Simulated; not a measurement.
SiB₂W₂:
```
SiB2W2
1.0
    3.12474     0.00000     0.00000
   -1.56237     2.70610     0.00000
    0.00000     0.00000     6.59732
W Si B
2 1 2
Direct
  0.33333   0.66667   0.72736
  0.33333   0.66667   0.27264
  0.00000   0.00000   0.00000
  0.00000   0.00000   0.50000
  0.66667   0.33333   0.50000
```

Relaxed with r²SCAN. Special points in fractions of this cell's reciprocal vectors: Γ (0.000, 0.000, 0.000); M (0.500, 0.000, 0.000); K (0.333, 0.333, 0.000); A (0.000, 0.000, 0.500); L (0.500, 0.000, 0.500); H (0.333, 0.333, 0.500).

List the band energies nearest the Fermi level at these points for the unnamed program at the r²SCAN with spin–orbit coupling level (PAW).

In eV from the Fermi level; about four levels below and three above (degenerate sets whole), none deeper than 8.9 eV; points with the same levels are listed once.

| k | below | above |
|---|---|---|
| Γ | -2.07 -2.07 -1.64 -1.64 | 0.55 0.55 0.74 0.74 |
| M | -0.60 -0.60 -0.31 -0.31 | 1.75 1.75 1.98 1.98 |
| K | -3.93 -2.35 -2.18 -0.03 | 0.12 0.42 0.54 |
| A | -0.28 -0.28 -0.09 -0.09 | 0.11 0.11 1.63 1.63 |
| L | -3.40 -3.40 -2.02 -2.02 | 0.42 0.42 1.80 1.80 |
| H | -4.91 -4.87 -2.95 -2.88 | 0.39 0.40 2.04 |

Space group P-6m2. The start of the workflow was typed in or built on a structure type; neither database checked (COD, Materials Project) lists it. Its standing as an ambient phase is unchecked. The cell was relaxed with r²SCAN under the symmetry of its start; its stability against distortions is not shown here. No spin polarisation was allowed.

Potentials: the earlier of the program's two PAW sets. The files were generated under PBE; for other functionals the program regenerates the frozen cores, and for LDA and PBEsol the local potential too.
